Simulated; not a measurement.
Is this Sn₃As stable against decomposition?

Theory: DFT PBE, scalar-relativistic, plane waves, PAW. Settings: cutoff 420 eV, Γ-centred meshes spaced at most about 0.3 Å⁻¹, and about 0.25 Å⁻¹ or finer for metals (2π included), Gaussian smearing. No spin polarisation.

Formation energies are uncorrected and refer to the elements' standard structures at the same level. The references include grey tin.

These are static total energies at zero pressure. In Sn3As Fm-3m, Sn4As3 R-3m an odd number of electrons in the primitive cell allows no gap without spin; a larger cell or a magnetic state could open one. The reference form of As is held partly by dispersion forces, which this level lacks.

The competitors are the elements and 4 reference phases of this chemical system (from databases or known types: Sn3As, Sn3As4, Sn4As3, SnAs), relaxed at the same level; other known phases may be missing.

The candidate was reached from: random cell.

```
Sn As
1.0
     0.00000    3.70745    3.70745
     3.70745    0.00000    3.70745
     3.70745    3.70745    0.00000
Sn As
3 1
Direct
  0.75000 0.75000 0.75000
  0.50000 0.50000 0.50000
  0.25000 0.25000 0.25000
  0.00000 0.00000 0.00000
```

Question: Is it stable, and against what?

Answer: Not stable. Its formation energy is 0.162 eV/atom. The lowest competing mixture at this composition is this:

```json
{"phase": "Sn", "space group": "-", "source": "element", "share of atoms": "0.4167", "ΔE_f (eV/atom)": "0.000"}
{"phase": "Sn4As3", "space group": "R-3m (No. 166)", "source": "COD", "share of atoms": "0.5833", "ΔE_f (eV/atom)": "-0.074"}
```

The mixture lies at -0.043 eV/atom, and the candidate lies 0.21 eV/atom above it. The candidate matches no cell in the subsets of the Crystallography Open Database and the Materials Project at hand. A phase this far over the hull is unlikely to be made. It has the BiF3 (D0_3) type.
